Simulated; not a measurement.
## antiNiAs-structured CmP

The computed numbers are results of PBE, scalar-relativistic (collinear spin) in a plane-wave PAW code at 420 eV, 10×10×6 k-mesh, Gaussian smearing of 0.05 eV; PAW files: the program's generated set soft_2.

```
CELL_PARAMETERS angstrom
4.00660 0.00000 0.00000
-2.00330 3.46982 0.00000
0.00000 0.00000 6.81011
ATOMIC_POSITIONS crystal
Cm 0.33333 0.66667 0.25000
Cm 0.66667 0.33333 0.75000
P 0.00000 0.00000 0.00000
P 0.00000 0.00000 0.50000
```

This is a trial structure: such lanthanide and actinide compounds mostly take the rock-salt structure.

Magnetic state: ferromagnetic, site spin moments Cm 6.65; P -0.11 μB.

Cell and atoms are those of this level's equilibrium.

Path: Γ–M–K–Γ–A–L–H–A | L–M | H–K, with Γ = (0.000, 0.000, 0.000), M = (0.500, 0.000, 0.000), K = (0.333, 0.333, 0.000), A = (0.000, 0.000, 0.500), L = (0.500, 0.000, 0.500), H = (0.333, 0.333, 0.500) in reciprocal vectors of the calculation's cell.

**Question.** Is it a metal or an insulator, and if it has a gap, where are the band edges on this path?

**Answer.** A metal: bands cross the Fermi level.

Bands as a text map, energy in eV from the Fermi level (dashes), each leg drawn with the same width, + spin up, o spin down, # both:
```
  2.86 | o +++ + ++     +  oo  #ooo++ # +     ooo++o   o++  o   +++++oooo  
  2.57 |o+oo+++    +  o + #++o#oo  ++++#oooooo      oo#  +oo             oo
  2.29 |+##o         o     o#+o  +++ +                 ++   oo +           
  2.00 |oo +#ooooooo#  # #o #o  +++               +           #oooo+       
  1.71 |+#o ooooooooo#ooooo#o+##++    +         ++ +   +    o#ooooo ++ooooo
  1.43 |#o##o            o#oo###ooo  oo#oooooo##ooooooooo oo#oooo  ooo###+ 
  1.14 |##oooooooooooo#ooooo###ooooooooo#o####oooooo###ooo##oooooooooooooo#
  0.86 |o##oooooooooo#ooooo##oooooo   ooo#oooooooooooooo  oo#oooooooooooooo
  0.57 |##o######oo #oo#oo#o##ooooooooooooooooooo  oooooooooo######    oooo
  0.29 |oo+oo    +##    o#o+oo#oooo                          ooo           
  0.00 |-----ooooo++----+---------------------------------------ooo--------
 -0.29 |#  +   +++  ++++ ++  #++                                 ++      ++
 -0.57 | #oo###ooooo    oooo# o++                             +++oo     +  
 -0.86 |  + ++++    oooo   +   o +                           +  o++   ++ oo
 -1.14 |   +  oo++       +++    o+++    +                  ++  ##oo  + oo  
 -1.43 |o +#oo  oo+       #+ ooo o++++++ ++++++   o  +++++++ o#o   o+ o    
 -1.71 |##o +     o+    +#+o#######ooo#oooooooo###+##oo#oooo##     +#o     
 -2.00 | # oo+      +  +o#o #     o+ +#+++    +++   +++#+   #o++    #+#o   
 -2.29 |  +  ######o + o#o +       ++  ##o####oooooooo#  +##  oo###oo+++#o 
 -2.57 |++#+++###########++#+++++++#++   ++      ++ ++  ++ o##+####++#++++#
 -2.86 |+++#++########++++++++++++++o###+++++++++++++++##o+++######+++###++
 -3.14 |++++##++++++  o#++#+++++++++++++##+++++++++++##++++##++++++++++  oo
 -3.43 |++++ ++    ++#+ o  ++++++ +#      ooooo     o     oo +         ##++
 -3.71 |    +       o++#oo+       o ++++++     ooooo  ++++ +#      oooo  ++
 -4.00 |           o + +++         +      +++++++  +++    ++ o       ++++  
 -4.29 |    oo    o +   ++o      o+              ++         + o    ++      
 -4.57 |   o+ oooo +      +o    o+                           ++oooo        
 -4.86 |  o+ ++  ++            o                               ++          
        Γ      M      K      Γ      A      L      H      AL       MH      K
```

Formal charges Cm³⁺, P³⁻ leave Cm³⁺ with an open 5f⁷ shell. The run still finds no gap: within 0.1 eV of the Fermi level the projected states are 64 % Cm 6d, 19 % P 3p, 13 % Cm 5f.

Without a U the 5f levels of Cm lie too near the Fermi level, so their share of the states there, and what hangs on it, is overstated. Scalar-relativistic only: spin–orbit splittings of the heavy atoms' levels are missing. The run wasn't fully tested for a lower electronic state. Site moments are of spin, integrated over atomic spheres.

The run behind this (4 atoms in its input, 2 SCF iterations) needed 79 s of wall time on 2 threads (processor not recorded). The program was a development build.
